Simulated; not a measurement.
Given:

Co₅Ge₇:
```yaml
crystal:
  lattice:
    - [-3.77043, 3.77043, 2.87092]
    - [3.77043, -3.77043, 2.87092]
    - [3.77043, 3.77043, -2.87092]
  atoms:
    - { symbol: Ge, position: [0.28114, 0.71143, 0.00000] }
    - { symbol: Ge, position: [0.28114, 0.28114, 0.56971] }
    - { symbol: Ge, position: [0.71143, 0.28114, 0.00000] }
    - { symbol: Ge, position: [0.71143, 0.71143, 0.43029] }
    - { symbol: Ge, position: [0.07589, 0.57589, 0.50000] }
    - { symbol: Ge, position: [0.57589, 0.07589, 0.50000] }
    - { symbol: Ge, position: [0.10009, 0.10009, 0.00000] }
    - { symbol: Co, position: [0.82024, 0.57752, 0.75728] }
    - { symbol: Co, position: [0.06296, 0.82024, 0.24272] }
    - { symbol: Co, position: [0.82024, 0.06296, 0.24272] }
    - { symbol: Co, position: [0.57752, 0.82024, 0.75728] }
    - { symbol: Co, position: [0.49601, 0.49601, 0.00000] }
```

This is the r²SCAN-relaxed structure.

### Question
All from plane-wave PAW r²SCAN, unless another level is named. Predict the electronic character.

### Answer
metallic (no gap).

### Question
Next, the density of states at the Fermi level?

### Answer
0.28 states/eV per atom (mean over ±0.08 eV).

### Question
And the formation energy from the elements (no fitted shifts)?

### Answer
-54 meV/atom.

Space group I4mm. The start of the workflow was typed in or built on a structure type; neither database checked (COD, Materials Project) lists it. Whether it is the stable phase at ambient conditions was not checked. The cell was relaxed with r²SCAN under the symmetry of its start; its stability against distortions is not shown here. The workflow began spin-polarised and lost its moments. The references are the lowest solids computed at this level, not always the standard phases. Spin–orbit coupling is left out wherever it is not named.

Potentials: the earlier of the program's two PAW sets.
